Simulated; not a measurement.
A starting guess for GaN:

```
CELL_PARAMETERS angstrom
      3.12940     0.00000     0.00000
     -1.56470     2.71014     0.00000
      0.00000     0.00000     4.36162
ATOMIC_POSITIONS crystal
  Ga 0.00000 0.00000 0.00000
  Ga 0.00000 0.00000 0.50000
  N  0.33333 0.66667 0.25000
  N  0.66667 0.33333 0.75000
```

### Question
What pressure does the unnamed program at the r²SCAN level (PAW) find here?

### Answer
21.8 GPa.

### Question
Cell and atoms are relaxed under the start's symmetry. What changes?

### Answer
The volume grows by 3.7 % and the energy changes by -456 meV/atom; space group P6_3/mmc. Structure at the end of this first relaxation, on a coarse k-mesh:
```
CELL_PARAMETERS angstrom
      2.96716     0.00000     0.00000
     -1.48358     2.56963     0.00000
      0.00000     0.00000     5.03272
ATOMIC_POSITIONS crystal
  Ga 0.00000 0.00000 0.00000
  Ga 0.00000 0.00000 0.50000
  N  0.33333 0.66667 0.25000
  N  0.66667 0.33333 0.75000
```

The cell is a constructed one: a structure type filled with these elements; the Crystallography Open Database copy checked does not list it. It is not the phase usual at ambient conditions (space group No. 186, 216). Symmetry was held in the r²SCAN relaxation; whether a distortion lowers the energy is not shown.

Potentials: the later of the program's two PAW sets.
